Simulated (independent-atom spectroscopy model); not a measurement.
**X-ray reflectivity of Rh / ZrO₂ / WS₂ / Si**

Model calculation of the specular X-ray reflectivity by Parratt recursion with Névot-Croce roughness and Henke factors; no beam divergence or background; θ is the grazing angle of incidence, not 2θ. Photon energy 8047.8 eV; layers from the top.

```tsv
layer	density (g/cm³)	thickness (nm)	roughness of its top (nm)
Rh	11.52	4.08	0.28
ZrO₂	5.27	35.6	0.17
WS₂	6.89	9.86	0.33
Si	2.33	substrate	0.96
```

| θ (°) | log₁₀ R |
| --- | --- |
| 0.07 | -0.01 |
| 0.09 | -0.01 |
| 0.11 | -0.02 |
| 0.13 | -0.02 |
| 0.15 | -0.03 |
| 0.17 | -0.03 |
| 0.19 | -0.04 |
| 0.21 | -0.04 |
| 0.23 | -0.05 |
| 0.25 | -0.05 |
| 0.27 | -0.06 |
| 0.29 | -0.08 |
| 0.31 | -0.11 |
| 0.33 | -0.26 |
| 0.35 | -0.25 |
| 0.37 | -0.49 |
| 0.39 | -0.33 |
| 0.41 | -0.53 |
| 0.43 | -0.63 |
| 0.45 | -0.52 |
| 0.47 | -0.66 |
| 0.49 | -0.81 |
| 0.51 | -0.75 |
| 0.53 | -0.80 |
| 0.55 | -0.95 |
| 0.57 | -0.95 |
| 0.59 | -0.96 |
| 0.61 | -1.10 |
| 0.63 | -1.20 |
| 0.65 | -1.15 |
| 0.67 | -1.17 |
| 0.69 | -1.35 |
| 0.71 | -1.50 |
| 0.73 | -1.42 |
| 0.75 | -1.40 |
| 0.77 | -1.56 |
| 0.79 | -1.77 |
| 0.81 | -1.77 |
| 0.83 | -1.72 |
| 0.85 | -1.81 |
| 0.87 | -2.01 |
| 0.89 | -2.10 |
| 0.91 | -2.10 |
| 0.93 | -2.18 |
| 0.95 | -2.34 |
| 0.97 | -2.43 |
| 0.99 | -2.46 |
| 1.01 | -2.59 |
| 1.03 | -2.84 |
| 1.05 | -2.92 |

The reflectivity stays below one half from 0.37° on. Away from its ends the grid shows 6 minima deeper than 0.02 in log₁₀ R, and log₁₀ R is -2.9 at 1.05°.
